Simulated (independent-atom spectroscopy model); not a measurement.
# Angle-resolved photoemission from 1.8 nm ZrO₂ on GaN

Calculated: angle-resolved photoelectron peak ratio of a uniform film on a substrate, with effective attenuation lengths from TPP-2M inelastic mean free paths (nominal band gaps) corrected for elastic scattering by the single-scattering albedo, Dirac-Hartree-Slater cross sections, magic-angle geometry in the dipole approximation. Angles are from the surface normal. Film ZrO₂ (5.28 g/cm³) on GaN (6.15 g/cm³), photon energy 1486.7 eV, peaks O 1s (film) and Ga 2p3/2 (substrate).

Attenuation lengths: 1.62 nm for the film peak in the film, 0.767 nm for the substrate peak in the film and 0.707 nm in the substrate.

The ratio is R = R∞·[1 − exp(−d/(L_f cos θ))]/exp(−d/(L_s cos θ)), with L_f and L_s the first two lengths and R∞ = 0.3645 the ratio of the bulk signals, which holds the third.

```
emission angle (°)  film/substrate ratio
                 0                  2.56
                10                  2.68
                20                  3.08
                30                  3.97
                40                  5.99
                45                  8.00
                50                  11.6
                55                  18.7
```
